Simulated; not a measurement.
How far is this TaAl5Au from the hull?

These are results of DFT PBE, scalar-relativistic, plane waves, PAW, not measurements. All cells share a 420 eV cutoff and Γ-centred k meshes spaced at most about 0.3 Å⁻¹ (about 0.25 or finer for metals, 2π included). No spin polarisation.

The zero of energy is the elements' standard structures at the same level; no fitted shifts are applied.

These are static total energies at zero pressure. Spin–orbit coupling, which can matter for Au and Ta, is left out.

The competitors are the elements and 10 reference phases of this chemical system (from databases or known types, among them Al2Au, Al3Au8, AlAu, AlAu2, AlAu4, Ta2Al, Ta2Au, Ta3Au), relaxed at the same level; other known phases may be missing.

The candidate was reached from: TiGa5Co type (P4/mmm).

```cif
data_structure
_symmetry_space_group_name_H-M 'P 1'
_symmetry_Int_Tables_number 1
_cell_length_a 3.9124
_cell_length_b 3.9124
_cell_length_c 7.9127
_cell_angle_alpha 90.000
_cell_angle_beta 90.000
_cell_angle_gamma 90.000
_cell_volume 121.12
loop_
_atom_site_label
_atom_site_type_symbol
_atom_site_fract_x
_atom_site_fract_y
_atom_site_fract_z
_atom_site_occupancy
Ta1 Ta 0.00000 0.00000 0.00000 1
Al1 Al 0.00000 0.50000 0.26778 1
Al2 Al 0.00000 0.50000 0.73222 1
Al3 Al 0.50000 0.00000 0.26778 1
Al4 Al 0.50000 0.00000 0.73222 1
Al5 Al 0.50000 0.50000 0.00000 1
Au1 Au 0.00000 0.00000 0.50000 1
```

Q: Is it stable, and against what?

A: Not stable. Its formation energy is -0.154 eV/atom. The lowest competing mixture at this composition is this:

```
phase       space group             source  share of atoms  ΔE_f (eV/atom)
Al2Au   Fm-3m (No. 225)  Materials Project          0.4286          -0.434
TaAl3  I4/mmm (No. 139)                COD          0.5714          -0.314
```

The mixture lies at -0.365 eV/atom, and the candidate lies 0.21 eV/atom above it. The candidate matches no cell in the subsets of the Crystallography Open Database and the Materials Project at hand. A phase this far over the hull is unlikely to be made.
